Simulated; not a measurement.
Trial structures of NaBrF4

NaBrF4 was placed in 7 structures, taken from a database of computed structures, borrowed from other compounds or built from prototypes, and relaxed with PBEsol and then r2SCAN+rVV10 in a PAW code, symmetry kept. Energies are static, from a final single point; gaps are the least over its mesh and special points. Computed values for non-magnetic cells; some structures come from databases, others from prototypes and may be hypothetical.

```csv
start,ends in,volume (Å³/atom),"energy, r2SCAN+rVV10 (meV/atom)","gap, r2SCAN+rVV10 (eV)",shaken (PBEsol)
BaSrI4 type (No. 166),R-3m,13.43,372,metal,not tested
AlSbO4 type (No. 65),Cmmm,14.29,313,0.01,falls 256 meV
database cell I4/mcm (12 atoms),I4/mcm,13.78,0,3.53,not tested
InPS4 type (No. 82),I-4m2,15.00,67,3.84,falls 18 meV
CaPbI4 type (No. 12),C2/m,13.01,324,0.43,falls 292 meV
NaHoF4 type (No. 123),P4/mmm,13.02,565,metal,falls 499 meV
CaPbI4 type (No. 10),P2/m,13.42,297,0.32,falls 260 meV
```
Energies count from the lowest cell; the last column tells what a randomly displaced small cell does when relaxed without symmetry, which tests only the distortions that fit it.

Of the symmetric cells the lowest is the one started from database cell I4/mcm (12 atoms), which ends in I4/mcm (No. 140), 67 meV an atom below the next (InPS4 type (No. 82)). With PBEsol some shaken cells land within 15 meV an atom of the lowest symmetric one. Other structures, not tried here, could lie lower.

The falls are PBEsol's, in meV an atom on the shaken cell's own mesh; a cell that falls isn't a minimum, and its place in the table may change once it distorts.

The cells in order of energy (the first three):
- database cell I4/mcm (12 atoms): I4/mcm, 13.78 Å³ an atom. Na is surrounded by 8 F at 2.43 Å; Br is surrounded by 4 F at 1.92 Å; F is surrounded by 1 Br at 1.92 Å and 2 Na at 2.43 Å.
- InPS4 type (No. 82): I-4m2, 15.00 Å³ an atom. Around Na lie 8 F at 2.44–2.45 Å; around Br lie 4 F at 1.91 Å; around F lie 1 Br at 1.91 Å and 2 Na at 2.44–2.45 Å.
- CaPbI4 type (No. 10): P2/m, 13.42 Å³ an atom. Around Na lie 8 F at 2.29–2.67 Å; around Br lie 6 F at 1.91–2.29 Å; around F lie 1 Br at 1.91 Å and 2 Na at 2.34 Å; around F lie 2 Br at 2.29 Å and 2 Na at 2.29–2.67 Å and 1 F at 2.38 Å.

The lowest symmetric cell:
```xyz
12
Lattice="-2.8384 2.8384 5.1304 2.8384 -2.8384 5.1304 2.8384 2.8384 -5.1304" Properties=species:S:1:pos:R:3 pbc="T T T"
Na    0.0000    0.0000    2.5652
Na    0.0000    0.0000    7.6957
Br    0.0000    2.8384    0.0000
Br    2.8384    0.0000    0.0000
F     0.9476    3.7859    1.3705
F     1.8908   -0.9476    3.7599
F     1.8908   -0.9476    6.5010
F     1.8908    0.9476    1.3705
F     1.8908    0.9476   -1.3705
F     0.9476    3.7859   -1.3705
F     0.9476    1.8908    3.7599
F     0.9476    1.8908    6.5010
```

The runs are scalar-relativistic, without spin-orbit coupling.

Wall-clock times with 6 to 12 atoms in the input: r2SCAN+rVV10 single point (7 runs), 11 to 55 s each; r2SCAN+rVV10 relaxation (7 runs), 43 s to 7.5 min each; PBEsol relaxation (12 runs), 16 s to 7.3 min each. They ran on 2 to 4 threads of various AMD EPYC, Arm Neoverse and Intel Xeon processors. Launch command of the longest: `dft run input.yaml --threads 2 --pin off --max-ram 2211MiB --backend cpu --events-out ev --progress --plain --runs-dir out`. Each time covers all that its run computed. The hosts were shared with other jobs. The program was a development build.
